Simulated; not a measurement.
## Is this SnF stable against decomposition?

The calculation used an electronic-structure code, DFT PBE, scalar-relativistic, plane waves, PAW. All cells share a 420 eV cutoff and Γ-centred k meshes spaced at most about 0.3 Å⁻¹ (about 0.25 or finer for metals, 2π included). No spin polarisation.

Formation energies are uncorrected and refer to the elements' standard structures at the same level (F₂ as a molecule). The references include grey tin.

Temperature and zero-point effects are left out. In SnF P4/mmm an odd number of electrons in the primitive cell allows no gap without spin; a larger cell or a magnetic state could open one.

The competitors are the elements and 4 reference phases of this chemical system (from databases or known types: Sn3F8, SnF2, SnF3, SnF4), relaxed at the same level; other known phases may be missing.

The candidate was reached from: random cell.

```yaml
crystal:
  lattice:
    - [3.10806, 0.00000, 0.00000]
    - [0.00000, 3.10806, 0.00000]
    - [0.00000, 0.00000, 4.44260]
  atoms:
    - { symbol: Sn, position: [0.00000, 0.00000, 0.00000] }
    - { symbol: F, position: [0.00000, 0.00000, 0.50000] }
```

**Question.** Into what would it decompose?

**Answer.** Its formation energy is -1.498 eV/atom. The lowest competing mixture at this composition is this:

| phase | space group | source | share of atoms | ΔE_f (eV/atom) |
| --- | --- | --- | --- | --- |
| Sn | - | element | 0.2500 | 0.000 |
| SnF2 | P2_12_12_1 (No. 19) | Materials Project | 0.7500 | -2.265 |

The mixture lies at -1.699 eV/atom, and the candidate lies 0.20 eV/atom above it. The candidate matches no cell in the subsets of the Crystallography Open Database and the Materials Project at hand. A phase this far over the hull is unlikely to be made. Checks: unstable against strain, though with no imaginary mode at Γ (other wave vectors untested). So it is a saddle point, neither stable nor metastable.
